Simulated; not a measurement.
Is this Sn2Te3Se stable against decomposition?

Theory: DFT PBE, scalar-relativistic, plane waves, PAW. Settings: cutoff 420 eV, Γ-centred meshes spaced at most about 0.3 Å⁻¹, and about 0.25 Å⁻¹ or finer for metals (2π included), Gaussian smearing. No spin polarisation.

Formation energies are uncorrected and refer to the elements' standard structures at the same level. The references include grey tin.

These are static total energies at zero pressure. No dispersion correction is applied, so the spacing and binding between layers, chains or molecules are poorly described (SnSe Pnma). Spin–orbit coupling, which can matter for Te, is left out. The reference forms of Se and Te are held partly by dispersion forces, which this level lacks.

The competitors are the elements and 10 reference phases of this chemical system (from databases or known types, among them Sn3Se, Sn3Te, Sn3Te2Se, SnSe, SnSe2, SnTe, SnTe3, Te3Se), relaxed at the same level; other known phases may be missing.

The candidate was reached from: In3SbTe2 type (P-3m1).

```yaml
crystal:
  lattice:
    - [4.42560, 0.00000, 0.00000]
    - [-2.21280, 3.83268, 0.00000]
    - [0.00000, 0.00000, 10.70224]
  atoms:
    - { symbol: Sn, position: [0.33333, 0.66667, 0.67805] }
    - { symbol: Sn, position: [0.66667, 0.33333, 0.32195] }
    - { symbol: Te, position: [0.00000, 0.00000, 0.50000] }
    - { symbol: Te, position: [0.33333, 0.66667, 0.16559] }
    - { symbol: Te, position: [0.66667, 0.33333, 0.83441] }
    - { symbol: Se, position: [0.00000, 0.00000, 0.00000] }
```

Problem. Into what would it decompose?

Solution. Its formation energy is -0.074 eV/atom. The lowest competing mixture at this composition is this:

```tsv
phase	space group	source	share of atoms	ΔE_f (eV/atom)
Te	-	element	0.3333	0.000
SnSe	Pnma (No. 62)	COD	0.3333	-0.439
SnTe	Fm-3m (No. 225)	Materials Project	0.3333	-0.288
```

The mixture lies at -0.242 eV/atom, and the candidate lies 168 meV/atom above it (169 meV/atom from unrounded values). The candidate matches no cell in the subsets of the Crystallography Open Database and the Materials Project at hand. It is metastable at best. Whether it is a true minimum wasn't tested by phonons.
